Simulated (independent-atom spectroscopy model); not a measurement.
Simulated microprobe data: single-scattering Monte Carlo (8000 tracks, Dirac elastic cross sections, Joy-Luo stopping), k-ratios against notional pure-element standards, absorption on the way out, no fluorescence or Coster-Kronig feeding. H to Be give no line.

Q: At 25 keV and take-off angle 52.5° a compound of density 7.584 g/cm³ gives the k-ratios Tl Mα 0.312, Fe Kα 0.121, Cu Kα 0.138, Se Lα 0.188. It holds only these elements. What is its simplest formula?

A: The composition follows by iterating the matrix correction: TlFeCuSe₂, with mass fractions Tl 42.4 %, Fe 11.6 %, Cu 13.2 %, Se 32.8 %. The matrix corrections, mass fraction over k-ratio, are Tl 1.36, Fe 0.96, Cu 0.96, Se 1.74; the escaping fractions of the generated X-rays are Tl 0.52, Fe 0.90, Cu 0.93, Se 0.33.

Run: 1.0 s of CPU time on 1 thread of Intel(R) Xeon(R) Processor @ 2.60GHz (shared host), peak memory 0.87 GiB. The time includes the standards where they had not yet been cached.
